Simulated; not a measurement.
GaAs:
```cif
data_As2Ga2
_chemical_formula_sum 'Ga2 As2'
_space_group_name_H-M_alt 'P 1'
_space_group_IT_number 1
_cell_length_a 3.99314
_cell_length_b 3.99314
_cell_length_c 6.58441
_cell_angle_alpha 90.000
_cell_angle_beta 90.000
_cell_angle_gamma 120.000
loop_
_space_group_symop_operation_xyz
  'x, y, z'
loop_
_atom_site_label
_atom_site_type_symbol
_atom_site_fract_x
_atom_site_fract_y
_atom_site_fract_z
_atom_site_occupancy
Ga1 Ga 0.33333 0.66667 0.00007 1
Ga2 Ga 0.66667 0.33333 0.50007 1
As1 As 0.33333 0.66667 0.37393 1
As2 As 0.66667 0.33333 0.87393 1
```

Relaxed with DFT-r²SCAN with PAW potentials. Indices refer to the conventional cell of P6_3mc, a = b = 3.993 Å, c = 6.584 Å, α = β = 90.00°, γ = 120.00°.

Simulate the powder diffraction pattern (Cu Kα, λ = 1.54184 Å; lines above 1 %) up to 2θ = 90°.

Simulated powder pattern, Cu Kα, λ = 1.54184 Å (kinematic, ideal powder, no thermal factors, no anomalous dispersion; the 30 strongest lines at most, above 1 %, up to 2θ = 90°):

```csv
2θ (°),d (Å),I/Imax (%),hkl
25.76,3.458,100,(1 0 -1 0)
27.08,3.292,58,(0002)
29.17,3.062,65,(1 0 -1 1)
37.73,2.384,36,(1 0 -1 2)
45.43,1.997,85,(1 1 -2 0)
49.17,1.853,87,(1 0 -1 3)
52.96,1.729,13,(2 0 -2 0)
53.69,1.707,51,(1 1 -2 2)
54.90,1.672,11,(2 0 -2 1)
60.48,1.531,8.8,(2 0 -2 2)
69.17,1.358,30,(2 0 -2 3)
72.29,1.307,10,(2 1 -3 0)
73.93,1.282,8.7,(2 1 -3 1)
77.57,1.231,21,(1 0 -1 5)
78.78,1.215,8.0,(2 1 -3 2)
83.95,1.153,14,(3 0 -3 0)
86.70,1.123,33,(2 1 -3 3)
89.26,1.097,2.1,(0006)
```

The first step of the workflow began from a Materials Project structure, measured or hypothetical; the Crystallography Open Database copy checked does not list it. It is not the phase usual at ambient conditions (space group No. 216). Symmetry was held in the r²SCAN relaxation; its stability against distortions is not shown here.

Potentials: the earlier of the program's two PAW sets. The files were generated under PBE; for other functionals the program regenerates the frozen cores, and for LDA and PBEsol the local potential too.
